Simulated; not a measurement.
**Is this In5Sb3As2 stable against decomposition?**

Level of theory: DFT PBE, scalar-relativistic, plane waves, PAW. Settings: cutoff 420 eV, Γ-centred meshes spaced at most about 0.3 Å⁻¹, and about 0.25 Å⁻¹ or finer for metals (2π included), Gaussian smearing. No spin polarisation.

The zero of energy is the elements' standard structures at the same level; no fitted shifts are applied.

All energies are static (0 K, no zero-point motion). These runs have no spin–orbit coupling, which can matter for Sb. The reference form of As is held partly by dispersion forces, which this level lacks.

The competitors are the elements and 9 reference phases of this chemical system (from databases or known types, among them In2Sb, In2SbAs, In3As, In3Sb, In5Sb3, InAs, InSb, InSb3), relaxed at the same level; other known phases may be missing.

The candidate was reached from: As/Sb ordered on a cell of InSb, changed on relaxing.

Space group Pmmm (No. 47). a = 2.997 Å, b = 5.593 Å, c = 16.272 Å, α = 90.00°, β = 90.00°, γ = 90.00°
| atom | site | symmetry | x | y | z |
| --- | --- | --- | --- | --- | --- |
| In | 2q | mm2 | 0.0000 | 0.0000 | 0.8983 |
| In | 2q | mm2 | 0.0000 | 0.0000 | 0.3063 |
| In | 1c | mmm | 0.0000 | 0.0000 | 0.5000 |
| Sb | 1e | mmm | 0.0000 | 0.5000 | 0.0000 |
| Sb | 2r | mm2 | 0.0000 | 0.5000 | 0.1978 |
| As | 2r | mm2 | 0.0000 | 0.5000 | 0.4213 |

Q: Where does it stand against these competitors?

A: Not stable. Its formation energy is 0.106 eV/atom. The lowest competing mixture at this composition is this:

| phase | space group | source | share of atoms | ΔE_f (eV/atom) |
| --- | --- | --- | --- | --- |
| InAs | F-43m (No. 216) | Materials Project | 0.4000 | -0.244 |
| InSb | F-43m (No. 216) | COD | 0.6000 | -0.128 |

The mixture lies at -0.174 eV/atom, and the candidate lies 0.28 eV/atom above it. The candidate matches no cell in the subsets of the Crystallography Open Database and the Materials Project at hand. The margin is far too high for a likely synthesis. It holds Sb–Sb chains (shortest 3.00 Å) and As–As pairs (shortest 2.56 Å).
